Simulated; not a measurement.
Method: DFT PBE, scalar-relativistic, plane waves, PAW. All cells share a 420 eV cutoff and Γ-centred k meshes spaced at most about 0.3 Å⁻¹ (2π included). No spin polarisation.

These are static total energies at zero pressure.

Compare these two cells of BaHfS₃, each relaxed at this level.

A.

```yaml
crystal:
  lattice:
    - [7.10485, 0.00000, 0.00000]
    - [0.00000, 9.98303, 0.00000]
    - [0.00000, 0.00000, 7.00828]
  atoms:
    - { symbol: Ba, position: [0.54764, 0.25000, 0.49010] }
    - { symbol: Ba, position: [0.04764, 0.25000, 0.00990] }
    - { symbol: Ba, position: [0.45236, 0.75000, 0.50990] }
    - { symbol: Ba, position: [0.95236, 0.75000, 0.99010] }
    - { symbol: Hf, position: [0.50000, 0.00000, 0.00000] }
    - { symbol: Hf, position: [0.00000, 0.50000, 0.50000] }
    - { symbol: Hf, position: [0.50000, 0.50000, 0.00000] }
    - { symbol: Hf, position: [0.00000, 0.00000, 0.50000] }
    - { symbol: S, position: [0.49494, 0.25000, 0.93776] }
    - { symbol: S, position: [0.99494, 0.25000, 0.56224] }
    - { symbol: S, position: [0.50506, 0.75000, 0.06224] }
    - { symbol: S, position: [0.00506, 0.75000, 0.43776] }
    - { symbol: S, position: [0.71189, 0.96742, 0.71192] }
    - { symbol: S, position: [0.21189, 0.53258, 0.78808] }
    - { symbol: S, position: [0.28811, 0.46742, 0.28808] }
    - { symbol: S, position: [0.78811, 0.03258, 0.21192] }
    - { symbol: S, position: [0.28811, 0.03258, 0.28808] }
    - { symbol: S, position: [0.78811, 0.46742, 0.21192] }
    - { symbol: S, position: [0.71189, 0.53258, 0.71192] }
    - { symbol: S, position: [0.21189, 0.96742, 0.78808] }
```

B.

```yaml
crystal:
  lattice:
    - [6.98472, 0.00000, 0.00000]
    - [0.00000, 6.98472, 0.00000]
    - [0.00000, 0.00000, 5.09759]
  atoms:
    - { symbol: Ba, position: [0.00000, 0.50000, 0.50000] }
    - { symbol: Ba, position: [0.50000, 0.00000, 0.50000] }
    - { symbol: Hf, position: [0.50000, 0.50000, 0.00000] }
    - { symbol: Hf, position: [0.00000, 0.00000, 0.00000] }
    - { symbol: S, position: [0.80084, 0.30084, 0.00000] }
    - { symbol: S, position: [0.69916, 0.80084, 0.00000] }
    - { symbol: S, position: [0.50000, 0.50000, 0.50000] }
    - { symbol: S, position: [0.19916, 0.69916, 0.00000] }
    - { symbol: S, position: [0.30084, 0.19916, 0.00000] }
    - { symbol: S, position: [0.00000, 0.00000, 0.50000] }
```

Question: Which is lower in energy, and by how much?

Answer: A is lower, by 14 meV/atom. A has space group Pnma (No. 62), 24.9 Å³/atom and a gap of 1.28 eV on its mesh; B has space group P4/mbm (No. 127), 24.9 Å³/atom and a gap of 0.88 eV. Origin: A, reached from a Materials Project cell; B, invented.

Spin–orbit coupling, which can matter for Hf, is left out. Kohn–Sham gaps at this level usually fall short of measured ones. Cells relaxed within their symmetry can be saddle points.
